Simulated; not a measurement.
An input:

Input:
```yaml
crystal:
  lattice:
    - [11.135104901, 0.0, 0.0]
    - [0.0, 6.9695385969, 0.0]
    - [0.0, 0.0, 10.3001962504]
  atoms:
    - { symbol: Cs, position: [0.8239521223, 0.25, 0.4672931281] }
    - { symbol: Cs, position: [0.1760478777, 0.75, 0.5327068719] }
    - { symbol: Cs, position: [0.6760478777, 0.75, 0.9672931281] }
    - { symbol: Cs, position: [0.3239521223, 0.25, 0.0327068719] }
    - { symbol: I, position: [0.1654810106, 0.25, 0.363351886] }
    - { symbol: I, position: [0.8345189894, 0.75, 0.636648114] }
    - { symbol: I, position: [0.3345189894, 0.75, 0.863351886] }
    - { symbol: I, position: [0.6654810106, 0.25, 0.136648114] }
    - { symbol: I, position: [0.3729123376, 0.25, 0.5527140803] }
    - { symbol: I, position: [0.6270876624, 0.75, 0.4472859197] }
    - { symbol: I, position: [0.1270876624, 0.75, 0.0527140803] }
    - { symbol: I, position: [0.8729123376, 0.25, 0.9472859197] }
    - { symbol: I, position: [0.567778762, 0.25, 0.7375599227] }
    - { symbol: I, position: [0.432221238, 0.75, 0.2624400773] }
    - { symbol: I, position: [0.932221238, 0.75, 0.2375599227] }
    - { symbol: I, position: [0.067778762, 0.25, 0.7624400773] }
kpoints:
  mp_grid: { grid: [3, 4, 3] }
  band_path:
    path:
      - [[0.0, 0.0, 0.0], [0.5, 0.0, 0.0], [0.5, 0.5, 0.0], [0.0, 0.5, 0.0], [0.0, 0.0, 0.0], [0.0, 0.0, 0.5], [0.5, 0.0, 0.5], [0.5, 0.5, 0.5], [0.0, 0.5, 0.5], [0.0, 0.0, 0.5]]  # Γ-X-S-Y-Γ-Z-U-R-T-Z
      - [[0.5, 0.0, 0.0], [0.5, 0.0, 0.5]]  # X-U
      - [[0.0, 0.5, 0.0], [0.0, 0.5, 0.5]]  # Y-T
      - [[0.5, 0.5, 0.0], [0.5, 0.5, 0.5]]  # S-R
      - [VBM, CBM]
    npoints: 5
hamiltonian:
  xc: r2scan
  pseudopotentials: { kind: paw }
scf:
  n_extra_bands: 32
  convergence: { dr2_threshold: 0.0000000001 }
  occupations: { method: fixed }
checkpoint: { write: static.run }
output:
  forces: true
  stress: true
  eigenvalues: true
  cutoff_correction: 700 eV
  dos:
    e_range: [-15.0, 12.0]
    de: 0.05
    nscf_kmesh: { grid: [4, 6, 4] }
    projected: { site_lists: { cell: [Cs, I] } }
```

Task: How many symmetry operations and irreducible k-points will the run report?

Result: 8 operations, 12 of 36 k-points.

Task: With a cutoff of 500 eV, how many plane waves at Γ?

Result: 20325.

It took roughly 40 core-minutes on shared server cores.

Space group Pnma. The first step of the workflow began from a Materials Project structure, measured or hypothetical; the Crystallography Open Database files this formula in space group No. 62, but the cells were not matched. Whether it is the stable phase at ambient conditions was not checked. Symmetry was held in the r²SCAN relaxation; whether a distortion lowers the energy is not shown. Spin–orbit coupling is left out wherever it is not named.

Potentials: the later of the program's two PAW sets.

The program is a plane-wave DFT code.
